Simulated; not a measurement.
B2O:
```yaml
crystal:
  lattice:
    - [2.49071, 0.00000, 0.00000]
    - [-1.24535, 2.15702, 0.00000]
    - [0.00000, 0.00000, 9.55952]
  atoms:
    - { symbol: B, position: [0.00000, 0.00000, 0.40875] }
    - { symbol: B, position: [0.00000, 0.00000, 0.59125] }
    - { symbol: B, position: [0.66667, 0.33333, 0.03513] }
    - { symbol: B, position: [0.33333, 0.66667, 0.96487] }
    - { symbol: O, position: [0.66667, 0.33333, 0.35173] }
    - { symbol: O, position: [0.33333, 0.66667, 0.64827] }
```

Relaxed with LDA. Special points in fractions of this cell's reciprocal vectors: Γ (0.000, 0.000, 0.000); M (0.500, 0.000, 0.000); K (0.333, 0.333, 0.000); A (0.000, 0.000, 0.500); L (0.500, 0.000, 0.500); H (0.333, 0.333, 0.500).

Task: List the band energies nearest the Fermi level at these points for the unnamed program at the LDA level (PAW).

Result: In eV from the Fermi level; about four levels below and three above (degenerate sets whole), none deeper than 8.9 eV; points with the same levels are listed once.

| k | below | above |
|---|---|---|
| Γ | -6.39 -6.39 -5.08 -2.74 | 2.26 4.03 4.03 |
| M | -7.69 -7.18 -7.16 -3.79 | 0.06 0.48 1.54 |
| K | -6.06 -6.06 -5.81 -4.26 | 2.38 2.38 4.23 4.23 |
| A | -6.39 -6.39 -5.59 -2.23 | 1.89 4.03 4.03 |
| L | -7.66 -7.23 -7.16 -3.77 | 0.06 0.39 1.98 |
| H | -6.07 -6.07 -5.81 -4.26 | 2.42 2.42 4.16 4.16 |

Space group P-3m1. The workflow started from an entry of the Crystallography Open Database (COD). Its standing as an ambient phase is unchecked. The LDA relaxation kept the symmetry of its start but went far from the measured cell filed there (a = 2.879 Å, c = 7.052 Å), so these levels belong to a hypothetical structure, not to the measured B2O. At this level the phase is mechanically unstable. A crystal of weakly bound layers computed without a dispersion correction: the cell and the soft elastic constants depend strongly on that.

Potentials: the later of the program's two PAW sets.
